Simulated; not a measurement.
Given:

SiW$_{3}$:
```
SiW3
1.0
    0.00000     3.09342     3.09342
    3.09342     0.00000     3.09342
    3.09342     3.09342     0.00000
Si W
1 3
Direct
  0.00000   0.00000   0.00000
  0.50000   0.50000   0.50000
  0.25000   0.25000   0.25000
  0.75000   0.75000   0.75000
```

This is the PBEsol-relaxed structure.

Q: All from DFT-PBEsol with PAW potentials, unless another level is named. Estimate the Young's modulus.

A: 190 GPa.

Q: And the elastic constants (relaxed ions, GPa)?

A: C11 = 315, C12 = 270, C44 = 137.

Q: What about the highest zone-centre frequency?

A: 277 cm⁻¹.

Space group Fm-3m. The cell is a constructed one: a structure type filled with these elements; neither database checked (COD, Materials Project) lists it. Its standing as an ambient phase is unchecked. Symmetry was held in the PBEsol relaxation; whether a distortion lowers the energy is not shown. The run is not spin-polarised. As this level gives no gap, shear constants depend on the k-mesh and smearing (Fermi–Dirac, 0.1 eV here). As this level gives no gap, phonon frequencies hold no LO–TO term and depend on the k-mesh and smearing (Fermi–Dirac, 0.1 eV here). Scalar-relativistic: spin–orbit coupling is off unless named, which matters more the heavier the elements.

Potentials: the earlier of the program's two PAW sets. The files were generated under PBE; for other functionals the program regenerates the frozen cores, and for LDA and PBEsol the local potential too.
